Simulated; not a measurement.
Task: Be5Au in space group F-43m (No. 216; Be on 16e, Be on 4c, Au on 4a) is relaxed with plane-wave PAW LDA. What lattice parameters of the conventional cell result?

Result: a = 6.010 Å.

The first step of the workflow began from a Materials Project structure, measured or hypothetical; the Crystallography Open Database files this formula in space group No. 216, but the cells were not matched. Its standing as an ambient phase is unchecked. Symmetry was held in the LDA relaxation; its stability against distortions is not shown here. Spin–orbit coupling is left out wherever it is not named.

Potentials: the later of the program's two PAW sets.
